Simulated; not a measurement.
**CsCl-type FrF, explained**

Computed with an electronic-structure code (plane waves, PAW, 600 eV cutoff): PBEsol, scalar-relativistic, no spin polarisation, 6×6×6 k-mesh, Gaussian smearing of 0.05 eV; PAW files: the program's generated set soft_2.

The start was a prototype's sites filled with these elements, not a measured cell.

The relaxed structure (symmetry read at 0.01 Å). It takes space group Pm-3m (No. 221, cubic). The conventional cell has a = 3.699 Å, b = 3.699 Å, c = 3.699 Å, α = 90.00°, β = 90.00°, γ = 90.00°. Fr (site symmetry m-3m) is surrounded by 8 F at 3.20 Å. Around F (site symmetry m-3m) lie 8 Fr at 3.20 Å. (Shells end 15 % past the nearest neighbour.)

Results at this level of theory:

* Volume: 25.31 Å³/atom
* Band gap: 5.18 eV
* Smallest direct gap: 5.18 eV
* Formation energy from the elements (0 K, uncorrected): -2.48 eV/atom
* Bulk modulus (Birch–Murnaghan): 30 GPa
* Pressure derivative B0′: 5.5
* Shear modulus (Hill): 8.5 GPa
* Young's modulus: 23 GPa
* Poisson's ratio: 0.37
* Elastically stable: barely (least eigenvalue 0.8 GPa), so the shear moduli are uncertain

Task: Should it be a metal or an insulator?

Result: Formal charges Fr⁺, F⁻ balance and leave closed shells on every ion, so a band insulator is expected, and the gap is 5.18 eV.

Task: What kind of gap is it?

Result: It is direct, 5.18 eV. Within 0.6 eV of the edges the projected states are 95 % F 2p at the top of the valence band and 81 % Fr 7s at the bottom of the conduction band. Crossing the gap moves an electron from the anion's filled p shell to the metal's empty orbitals, as in ionic insulators.

Task: How stiff is it, in energy terms?

Result: B0·V0 = 29.9 GPa × 25.31 Å³ = 4.73 eV/atom sets the scale: near the minimum ΔE ≈ ½ B0 V0 x², with x = V/V0 − 1, and a pressure of 0.30 GPa squeezes the volume by about 1 %. At the ends of the curve: x = −4.0 % predicts 3.8 meV/atom and the run gives 4.1; x = +4.0 % predicts 3.8 meV/atom and the run gives 3.5. The lopsidedness is anharmonic: atoms resist being pushed together more than being pulled apart.

Kohn–Sham gaps of semilocal functionals lie under measured ones, often by a third or more. Scalar-relativistic only: spin–orbit splittings of the heavy atoms' levels are missing.

Wall time of the runs with 2 atoms in the input, where recorded: PBEsol single point (5 runs), 0.96 to 2.9 s each; PBEsol elastic-constant run, 6.4 s. They ran on 4 threads (processor not recorded). Launch command: `dft run input.yaml --threads 4 --pin off --max-ram 4096MiB --backend cpu --events-out ev --progress --plain --runs-dir out`. Each time covers all that its run computed. The program was a development build.
